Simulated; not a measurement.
In r²SCAN in a plane-wave PAW code, CdTe in the rock salt structure (Fm-3m) relaxes to a = 6.083 Å. Cd has 6 nearest neighbours from 3.04 Å (octahedral); Te has 6 nearest neighbours from 3.04 Å (octahedral). Against the elements it lies at -0.40 eV/atom, with no fitted shifts.

Electronic character: metallic (no gap). Gap from r²SCAN with spin–orbit coupling: none (metallic).

An equation-of-state fit gives a bulk modulus of 53.2 GPa. Bader charges are Cd +0.69, Te -0.69 e.

This is a known high-pressure phase of the composition, computed here at zero pressure and temperature. The cell was relaxed with r²SCAN under the symmetry of its start; whether a distortion lowers the energy is not shown. The references are the lowest solids computed at this level, not always the standard phases. Spin–orbit coupling is left out wherever it is not named.

Potentials: the later of the program's two PAW sets.
